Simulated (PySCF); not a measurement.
## CH3Si⁺ cation (charge +1, singlet; connectivity C=[SiH]): properties at several levels of theory

```csv
quantity,value,level,conditions
highest occupied level,-13.35 eV,"B3LYP/def2-TZVPD, PySCF",[1]
highest occupied level,-14.82 eV,"CAM-B3LYP/def2-TZVPD, PySCF",[1]
highest occupied level,-12.58 eV,"PBE/def2-TZVPD, PySCF",[1]
mean static polarisability,35.1 bohr³,"B3LYP/def2-TZVPD, PySCF",[1]
mean static polarisability,34.9 bohr³,"CAM-B3LYP/def2-TZVPD, PySCF",[1]
mean static polarisability,35.2 bohr³,"PBE/def2-TZVPD, PySCF",[1]
orbital gap,3.65 eV,"B3LYP/def2-TZVPD, PySCF",[1]
orbital gap,6.48 eV,"CAM-B3LYP/def2-TZVPD, PySCF",[1]
orbital gap,2.17 eV,"PBE/def2-TZVPD, PySCF",[1]
```

[1] gas phase, charge +1, run as a singlet (ground-state spin not established), geometry r2SCAN-D4/def2-TZVP, which is not a minimum.

Each value carries the errors of the level beside it; levels differ from row to row.
